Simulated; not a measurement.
A run. Input:

Input:
```yaml
crystal:
  lattice:
    - [7.8458, 0.0, 0.0]
    - [0.0, 6.7877, 0.0]
    - [0.0, 0.0, 6.4014]
  atoms:
    - { symbol: Zn, position: [0.25141, 0.83246, 0.7307] }
    - { symbol: Zn, position: [0.24859, 0.16754, 0.2307] }
    - { symbol: Zn, position: [0.74859, 0.83246, 0.7307] }
    - { symbol: Zn, position: [0.75141, 0.16754, 0.2307] }
    - { symbol: Zn, position: [0.0, 0.33323, 0.72971] }
    - { symbol: Zn, position: [0.5, 0.66677, 0.22971] }
    - { symbol: W, position: [0.0, 0.6702, 0.22929] }
    - { symbol: W, position: [0.5, 0.3298, 0.72929] }
    - { symbol: P, position: [0.7629, 0.82682, 0.1132] }
    - { symbol: P, position: [0.7371, 0.17318, 0.6132] }
    - { symbol: P, position: [0.2371, 0.82682, 0.1132] }
    - { symbol: P, position: [0.2629, 0.17318, 0.6132] }
    - { symbol: P, position: [0.0, 0.3565, 0.11271] }
    - { symbol: P, position: [0.5, 0.6435, 0.61271] }
    - { symbol: P, position: [0.0, 0.67108, 0.57976] }
    - { symbol: P, position: [0.5, 0.32892, 0.07976] }
kpoints:
  mp_grid: { grid: [3, 4, 4] }
hamiltonian:
  xc: r2scan
  pseudopotentials: { kind: paw }
scf:
  occupations: { method: gaussian, width: 0.05 }
relax:
  f_tol: 0.02
  max_steps: 150
  cell: {}
output: { eigenvalues: true }
```

Output (shortened):

```
Pseudopotential: Zn, paw, valence charge 12
Pseudopotential: W, paw, valence charge 14
Pseudopotential: P, paw, valence charge 5
Functional definition: r2SCAN
Crystal: 16 atoms, lattice volume = 340.906 Å³
Basis set: ecut = 500 eV, 8687 PW (Γ), exchange–correlation on 240×200×192 points (64 copies of the dense FFT grid, shifted against one another)
Bands: 86, of which v1, the nominal top of the filled ones, is band 70 counted from 1 (69 counted from 0)
Symmetry: 4 space group operations
Space group: Pmn21 (ITA 31), of the structure as read, at distance tolerance 7.0e-5 Å
k-points: 18 of 48 (time reversal used)
SCF 1 converged in 10 iterations: F = -46823.568964 eV  dr2 = 2.49e-8
relax step   1: F+E_penalty+E_count = -46823.56896377 eV  Δ(F+E_penalty+E_count) = +0.000e0 eV  max|allowed force component| = 1.041e0 eV/Å  Δτ_max = 0.0000 Å  P = -1.125 GPa  Ω = 340.906 Å³  (10 SCF iters, dr2 threshold 1.00e-7 eV, accepted)
Crystal: 16 atoms, lattice volume = 333.342 Å³
Basis set: ecut = 500 eV, 8459 PW (Γ), exchange–correlation on 240×200×192 points (64 copies of the dense FFT grid, shifted against one another)
SCF 2 converged in 8 iterations: F = -46823.914796 eV  dr2 = 2.79e-7
relax step   2: F+E_penalty+E_count = -46823.91479626 eV  Δ(F+E_penalty+E_count) = -3.458e-1 eV  max|allowed force component| = 1.082e-1 eV/Å  Δτ_max = 0.0738 Å  P = -1.479 GPa  Ω = 333.342 Å³  energy of the carried Pulay correction = +1.530e-3 eV  (8 SCF …
Crystal: 16 atoms, lattice volume = 326.002 Å³
Basis set: ecut = 500 eV, 8275 PW (Γ), exchange–correlation on 240×200×192 points (64 copies of the dense FFT grid, shifted against one another)
SCF 3 converged in 7 iterations: F = -46823.952283 eV  dr2 = 4.97e-7
relax step   3: F+E_penalty+E_count = -46823.95228309 eV  Δ(F+E_penalty+E_count) = -3.749e-2 eV  max|allowed force component| = 3.714e-2 eV/Å  Δτ_max = 0.0191 Å  P = +0.162 GPa  Ω = 326.002 Å³  energy of the carried Pulay correction = +3.049e-3 eV  (7 SCF …
Crystal: 16 atoms, lattice volume = 326.610 Å³
Basis set: ecut = 500 eV, 8287 PW (Γ), exchange–correlation on 240×200×192 points (64 copies of the dense FFT grid, shifted against one another)
SCF 4 converged in 7 iterations: F = -46823.953253 eV  dr2 = 2.54e-8
relax step   4: F+E_penalty+E_count = -46823.95325303 eV  Δ(F+E_penalty+E_count) = -9.699e-4 eV  max|allowed force component| = 1.995e-2 eV/Å  Δτ_max = 0.0064 Å  P = +0.017 GPa  Ω = 326.610 Å³  energy of the carried Pulay correction = +2.922e-3 eV  (7 SCF …
Crystal: 16 atoms, lattice volume = 326.610 Å³
SCF 5 converged in 7 iterations: F = -46823.950638 eV  dr2 = 4.17e-11
relax step   5: F+E_penalty+E_count = -46823.95063774 eV  Δ(F+E_penalty+E_count) = +2.615e-3 eV  max|allowed force component| = 1.997e-2 eV/Å  Δτ_max = 0.0000 Å  P = +0.010 GPa  Ω = 326.610 Å³  stress off target by 4.03e-2 GPa  SCF on the basis re-selected at …
SCF converged after 7 iterations
Free energy (F): -46823.950638 eV
Harris-Foulkes:  -46823.950638 eV  (|F-HF|=2.18e-11)
Internal energy: -46823.950638 eV  (E = F + TS)
E sigma→0 (E₀):  -46823.950638 eV
Fermi energy:    7.358708 eV
--- Per-component energies (eV) ---
  E_band       = -496.496923
  E_kinetic    = 2236.922721
  E_local      = -14621.368058  (includes V_loc(G=0)·N_el)
  E_nonlocal   = 3965.945594
  E_hartree    = 5987.821484
  E_xc         = -1706.146852
  E_vxc        = -1357.644814  (∫ρ·V_xc dr)
  E_paw        = -32877.404410  (= ΣΔE_a)
  E_vpaw       = -2763.913911  (= ΣTr[D̂ρ^β])
  E_aug_tail   = -0.000449  (compensation charges beyond the density's cutoff)
  E_vtau       = 67.918884  (kinetic-family band-sum trace: ∫τ·v_τ [+ j·A + Jᵃ·Aᵃ] dr)
  E_ewald      = -9806.722321
  E_core_change = -2.998347  (= ΣΔE_core)
  E_smearing   =  0.000000  (= −TS)
  E_closure    =  0.000000  (closes the sum)
  Σ components = -46823.950638   (vs F -46823.950638, Δ=0.00e0)
--- Forces (eV/Å), atoms counted from 1 ---
  atom   1  Zn     0.00282930    -0.00679929     0.01139243
  atom   2  Zn    -0.00282930     0.00679929     0.01139243
  atom   3  Zn    -0.00282930    -0.00679929     0.01139243
  atom   4  Zn     0.00282930     0.00679929     0.01139243
  atom   5  Zn     0.00000000     0.01996615     0.00464453
  atom   6  Zn     0.00000000    -0.01996615     0.00464453
  atom   7  W      0.00000000     0.01152757    -0.00158227
  atom   8  W      0.00000000    -0.01152757    -0.00158227
  atom   9  P      0.01181965    -0.00187835    -0.00650412
  atom  10  P     -0.01181965     0.00187835    -0.00650412
  atom  11  P     -0.01181965    -0.00187835    -0.00650412
  atom  12  P      0.01181965     0.00187835    -0.00650412
  atom  13  P      0.00000000    -0.01425519    -0.00762808
  atom  14  P      0.00000000     0.01425519    -0.00762808
  atom  15  P      0.00000000    -0.00144378    -0.00521064
  atom  16  P      0.00000000     0.00144378    -0.00521064
  max |Σ_I F_I| component: 2.78e-7 eV/Å
--- Stress (GPa, compression-positive) ---
        0.009873       0.000000       0.000000
        0.000000       0.040263       0.000000
        0.000000       0.000000      -0.018729
  P = ⅓ Tr σ = 0.0105 GPa (0.105 kbar)
--- Band table (eV; the first three rows and the last of 18) ---
  k-point 0: bands = ["-68.8093", "-68.8093", "-32.4774", "-32.4774", "-32.4665", "-32.4665", "-32.4619", "-32.4617", "-4.9024", "-3.6097", "-3.5144", "-3.4998", "-3.4893", "-3.0105", "-2.9952", "-2.9896", "-0.0184", "-0.0120", "0.0000", "0.0114", "0.0270", …
  k-point 1: bands = ["-68.8093", "-68.8093", "-32.4774", "-32.4774", "-32.4665", "-32.4665", "-32.4618", "-32.4617", "-4.7339", "-3.7671", "-3.4795", "-3.4307", "-3.4150", "-3.0705", "-3.0565", "-3.0554", "-0.0178", "-0.0053", "-0.0052", "0.0111", "0.0219", …
  k-point 2: bands = ["-68.8093", "-68.8093", "-32.4774", "-32.4774", "-32.4665", "-32.4665", "-32.4618", "-32.4618", "-4.2865", "-4.2865", "-3.2542", "-3.2542", "-3.2344", "-3.2344", "-3.2276", "-3.2276", "-0.0053", "-0.0053", "0.0101", "0.0101", "0.0116", …
  k-point 17: bands = ["-68.8093", "-68.8093", "-32.4774", "-32.4774", "-32.4665", "-32.4665", "-32.4618", "-32.4618", "-3.7414", "-3.7414", "-3.6275", "-3.6275", "-3.3927", "-3.3927", "-3.3621", "-3.3621", "0.0036", "0.0036", "0.0247", "0.0247", "0.0331", …
--- Relaxed structure (4 steps of the walk, 4 accepted, 1 SCFs on fresh bases) ---
  F+E_penalty+E_count = -46823.95063774 eV   max|allowed force component| = 1.997e-2 eV/Å   (the final SCF, on the basis selected at the relaxed cell)
  cell:  # Å, volume = 326.6096 Å³
    - [7.706489333841191, 0.0, 0.0]
    - [0.0, 6.664150482543521, -9.320653702686963e-18]
    - [0.0, -8.790198832060983e-18, 6.359567951383465]
  atoms:
    - { symbol: Zn, position: [0.2514117522997165, 0.8301222302452851, 0.7342827206968245] }
    - { symbol: Zn, position: [0.24858824770028348, 0.16987776975471497, 0.23428272069682446] }
    - { symbol: Zn, position: [0.7485882477002834, 0.8301222302452851, 0.7342827206968245] }
    - { symbol: Zn, position: [0.7514117522997165, 0.16987776975471497, 0.23428272069682446] }
    - { symbol: Zn, position: [0.0, 0.34046182264396774, 0.7313788340079003] }
    - { symbol: Zn, position: [0.5, 0.659538177356032, 0.23137883400790032] }
    - { symbol: W, position: [0.0, 0.6711711302285481, 0.22679811417903728] }
    - { symbol: W, position: [0.5, 0.32882886977145187, 0.7267981141790374] }
    - { symbol: P, position: [0.7536335806274552, 0.8323110548968938, 0.10951736627342858] }
    - { symbol: P, position: [0.7463664193725447, 0.16768894510310628, 0.6095173662734286] }
    - { symbol: P, position: [0.24636641937254478, 0.8323110548968938, 0.10951736627342858] }
    - { symbol: P, position: [0.25363358062745517, 0.16768894510310628, 0.6095173662734286] }
    - { symbol: P, position: [0.0, 0.3471380259816073, 0.10778868877485899] }
    - { symbol: P, position: [0.5, 0.6528619740183926, 0.607788688774859] }
    - { symbol: P, position: [0.0, 0.6732797704455458, 0.5857041890976974] }
    - { symbol: P, position: [0.5, 0.3267202295544541, 0.08570418909769735] }
```

Cost: about 10 core-minutes (a rough figure) on shared cores.

Space group Pmn2_1. The start of the workflow was typed in or built on a structure type; neither database checked (COD, Materials Project) lists it. Whether it is the stable phase at ambient conditions was not checked. Symmetry was held in the r²SCAN relaxation; its stability against distortions is not shown here. The run is not spin-polarised. Spin–orbit coupling is left out wherever it is not named.

Potentials: the later of the program's two PAW sets.

The program is a plane-wave DFT code.
